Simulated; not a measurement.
TiS2 (CdI2 type)

```xyz
6
Lattice="6.7212 0.0000 0.0000 -1.6803 2.9104 0.0000 0.0000 0.0000 5.5224" Properties=species:S:1:pos:R:3 pbc="T T T"
Ti     0.0000     0.0000     0.0000
Ti     3.3606     0.0000     0.0000
S      0.0000     1.9402     1.4279
S      3.3606     1.9402     1.4279
S      1.6803     0.9701     4.0945
S      5.0409     0.9701     4.0945
```

Scan: atom 3 (S, nearest neighbour Ti at 2.409 Å; its periodic images, 3.4 Å or more away, move with it) is displaced along Cartesian x, direction (1.000, 0.000, 0.000) in Cartesian axes, by s. The other atoms stay.

All values below come from PBE-D3(BJ) (plane waves to 420 eV, PAW, scalar-relativistic). k mesh 13×13×7 (Γ-centred), Fermi-Dirac smearing 0.05 eV. E stands for the smeared free energy. With partly filled bands, energies and forces of such displacements shift with the k mesh and the smearing. At this level the bands of TiS2 touch or barely overlap. TiS2 is run without spin polarisation. TiS2 was relaxed with its symmetry unable to fall. The zero of ΔE is the undisplaced structure. The last digit holds for this mesh only.

```
s (Å)   ΔE (meV/cell)
------  -------------
-0.240          193.3
-0.192          123.3
-0.144       withheld
-0.096           30.8
-0.048            7.7
0.000             0.0
0.048             7.7
0.096            30.9
0.144            69.8
0.192           124.9
0.240           196.4
```

Fit a polynomial form (powers 2, 3, 4) to the given rows and predict ΔE at s = -0.144.

Least squares on the 10 given rows: ΔE = (3336)·s² + (111.7)·s³ + (805.9)·s⁴, in meV/cell with s in Å; root-mean-square residual 0.04 meV/cell. At -0.144 the fit gives 69.2 meV/cell; the calculation gives 69.2 meV/cell, the same to the digits shown. The quadratic term alone would give 69.2 meV/cell.

(For displaced atoms, the force is minus the slope of the energy, and its curvature is a force constant, which sets phonon frequencies.)
